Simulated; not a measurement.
This cell of Ca3PN (anti-perovskite) is off equilibrium:

```yaml
crystal:
  lattice:
    - [4.73813, 0.00000, 0.00000]
    - [0.00000, 4.73813, 0.00000]
    - [0.00000, 0.00000, 4.73813]
  atoms:
    - { symbol: Ca, position: [0.50000, 0.00000, 0.50000] }
    - { symbol: Ca, position: [0.00000, 0.50000, 0.50000] }
    - { symbol: Ca, position: [0.50000, 0.50000, 0.00000] }
    - { symbol: P, position: [0.00000, 0.00000, 0.00000] }
    - { symbol: N, position: [0.50000, 0.50000, 0.50000] }
```

The numbers are results of r2SCAN (plane waves to 500 eV, PAW, scalar-relativistic), not measurements. k mesh 7×7×7 (Γ-centred), Fermi-Dirac smearing 0.05 eV. E stands for the smeared free energy. Compression counts positive. Ca3PN was relaxed with its symmetry unable to fall.

Problem. What is the stress tensor (GPa)?

Solution. 
```
  -1.62     0.00     0.00
   0.00    -1.62     0.00
   0.00     0.00    -1.62
```
The pressure, a third of the trace, is -1.62 GPa.

Problem. It is the relaxed cell scaled evenly to V/V₀ = 1.025, atoms relaxed where free. What is its energy relative to the relaxed cell?

Solution. 2.7 meV/atom.

(Under strain, the slope of the energy per volume gives the stress and its curvature an elastic modulus.)
